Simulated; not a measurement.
An ordered 4-atom cell of Cd2TeS on the zincblende lattice (P-4m2), relaxed with r2SCAN. The symmetry is P-4m2 (No. 115, tetragonal); conventional cell a = 4.408 Å, c = 6.182 Å, 30.03 Å³ an atom. S has 4 Cd at 2.59 Å; Cd has 2 S at 2.59 Å and 2 Te at 2.80 Å; Te has 4 Cd at 2.80 Å.

The axes x, y and z are those of this cell:
```yaml
crystal:
  lattice:
    - [4.40802, 0.00000, 0.00000]
    - [0.00000, 4.40802, 0.00000]
    - [0.00000, 0.00000, 6.18223]
  atoms:
    - { symbol: S, position: [0.00000, 0.00000, 0.00000] }
    - { symbol: Cd, position: [0.00000, 0.50000, 0.78002] }
    - { symbol: Te, position: [0.50000, 0.50000, 0.50000] }
    - { symbol: Cd, position: [0.50000, 0.00000, 0.21998] }
```

Unstrained: With PBE the gap is 0.499 eV and direct, at Γ. With r2SCAN the gap is 0.929 eV and direct, at Γ. HSE06 gives a direct gap of 1.350 eV at Γ. Meshes: PBE 6×6×4, r2SCAN 6×6×4, HSE06 4×4×4. Strains are changes of length per length, and xy shears are angles. After each strain the atoms were relaxed again with r2SCAN within the symmetry that the strain leaves, so tilts or polar shifts that break it weren't tested; points keep the names that they have in the unstrained zone. These are computed values for a spin-unpolarised cell that may be hypothetical; none is a measurement.

Q: Apply isotropic -1.3 % on every length. How far does the gap move, against the unstrained cell?

A: PBE: the gap goes from 0.499 to 0.563 eV (+0.064 eV); with r2SCAN the top three valence levels at Γ, grouped 2+1 from the top over 237 meV, become 2+1 over 247 meV. r2SCAN: the gap goes from 0.929 to 0.994 eV (+0.065 eV). HSE06: the gap goes from 1.350 to 1.421 eV (+0.071 eV). The r2SCAN energy rises by 7.2 meV an atom.

Q: Apply xy shear, engineering strain (angle) +4.07 %. How far does the gap move, against the unstrained cell?

A: PBE: the gap goes from 0.499 to 0.444 eV (-0.055 eV); with r2SCAN the top three valence levels at Γ, grouped 2+1 from the top over 237 meV, become 1+1+1 over 286 meV. r2SCAN: the gap goes from 0.929 to 0.873 eV (-0.056 eV). HSE06: the gap goes from 1.350 to 1.293 eV (-0.057 eV). The r2SCAN energy rises by 1.4 meV an atom.

Spin-orbit coupling is left out, which matters wherever the heavy atoms make up the band edges.

The meshes of the hybrids are coarse, so their gaps aren't converged to the digits shown.

The splittings at Γ are without spin-orbit coupling, which regroups them where it is of like size or larger.

Wall time of the runs with 4 atoms in the input: PBE single point (2 runs), 4 to 5 s each on 4 threads; r2SCAN single point (3 runs), 8.1 to 31 s each on 2 to 4 threads; PBE band structure, 26 s on 2 threads; PBE relaxation, 49 s on 2 threads; HSE06 single point (3 runs), 70 s to 3.8 min each on 2 to 4 threads; r2SCAN relaxation, 1.8 min on 2 threads. The processor wasn't recorded. Each time covers all that its run computed. The program was a development build.
